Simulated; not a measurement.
# BaNaAlS3: gradients before and after relaxing the atoms

Start: a measured structure from the Crystallography Open Database (COD), atoms as given.

```cif
data_BaNaAlS3
_symmetry_space_group_name_H-M 'Pnma'
_symmetry_Int_Tables_number 62
_cell_length_a 19.5950
_cell_length_b 8.8375
_cell_length_c 6.8748
_cell_angle_alpha 90.000
_cell_angle_beta 90.000
_cell_angle_gamma 90.000
loop_
_atom_site_label
_atom_site_type_symbol
_atom_site_symmetry_multiplicity
_atom_site_Wyckoff_symbol
_atom_site_fract_x
_atom_site_fract_y
_atom_site_fract_z
Na1 Na 4 b 0.5000 0.0000 0.0000
Na5 Na 4 c 0.3901 0.7500 0.7318
Ba Ba 8 d 0.3318 0.0098 0.2772
Al17 Al 4 c 0.1866 0.7500 0.2600
Al21 Al 4 c 0.4588 0.2500 0.6137
S25 S 8 d 0.3893 0.0581 0.7346
S33 S 4 c 0.2501 0.7500 0.5233
S37 S 4 c 0.4551 0.2500 0.2903
S41 S 4 c 0.2589 0.7500 0.0134
S45 S 4 c 0.4420 0.7500 0.2346
```

One atom of each set is listed.

Level of theory: DFT, PBE, plane waves and PAW, scalar-relativistic, 420 eV cutoff, Γ-centred 2×3×4 k-points, Fermi–Dirac smearing 0.02 eV.

The largest force at the start is 0.28 eV/Å. Relaxing the ions at fixed cell moves them by 0.039 Å at most (atom 38, S) and 0.021 Å rms.

```tsv
site	moved (Å)	first shell before	first shell after	V_zz before (10²¹ V/m²)	η before
Na1	0.000	6 S at 2.88–3.10 Å	6 S at 2.89–3.08 Å	-0.59	0.75
Na5	0.032	2 S at 2.72 Å; also 3 S at 3.04–3.22 Å	2 S at 2.71 Å; also 3 S at 3.01–3.22 Å	-1.04	0.93
Ba	0.003	7 S at 3.17–3.37 Å	7 S at 3.16–3.35 Å	-6.77	0.94
Al17	0.012	4 S at 2.20–2.26 Å	4 S at 2.21–2.28 Å	1.48	0.35
Al21	0.023	4 S at 2.21–2.33 Å	4 S at 2.22–2.34 Å	-2.48	0.86
S25	0.020	2 Al at 2.26–2.33 Å, angle 82°; also 2 Na at 2.72–2.88 Å	2 Al at 2.28–2.34 Å, angle 82°; also 2 Na at 2.71–2.89 Å	-4.81	0.33
S33	0.011	1 Al at 2.20 Å	1 Al at 2.21 Å	4.07	0.50
S37	0.039	1 Al at 2.22 Å	1 Al at 2.24 Å	5.48	0.13
S41	0.030	1 Al at 2.21 Å	1 Al at 2.23 Å	4.03	0.55
S45	0.015	1 Al at 2.21 Å	1 Al at 2.22 Å	5.21	0.01
```

(1) What are V_zz and η after the relaxation?

## Answers

(1) 

| site | V_zz after | η after | change of V_zz |
| --- | --- | --- | --- |
| Na1 | -0.56 | 0.79 | +0.03 |
| Na5 | -1.04 | 0.99 | 0.00 |
| Ba | -6.73 | 0.91 | +0.04 |
| Al17 | 1.45 | 0.38 | -0.03 |
| Al21 | -2.43 | 0.85 | +0.05 |
| S25 | -5.05 | 0.32 | -0.24 |
| S33 | 4.43 | 0.44 | +0.36 |
| S37 | 5.79 | 0.13 | +0.31 |
| S41 | 4.42 | 0.50 | +0.39 |
| S45 | 5.57 | 0.01 | +0.36 |

The largest change of V_zz is on S41, from 4.03 to 4.42. In per cent, |V_zz| changes by -5 to 0 on Na, -1 on Ba, -2 on Al, +5 to +10 on S (all sites that start above 0.5).

Without spin–orbit coupling (the program notes it for Ba) the gradients can shift by some per cent, and by up to a factor of two, as the program warns.

Cost: of two timed runs behind this (inputs of 48 atoms), the shorter needed 6.4 min of wall time and the longer 9.9 min, on one thread of Arm Neoverse V2. Launch command: `dft run input.yaml --threads 1 --pin off --max-ram 3072MiB --backend cpu --events-out ev --progress --plain --runs-dir out`. The hosts were shared, so the times are rough. The program was a development build.
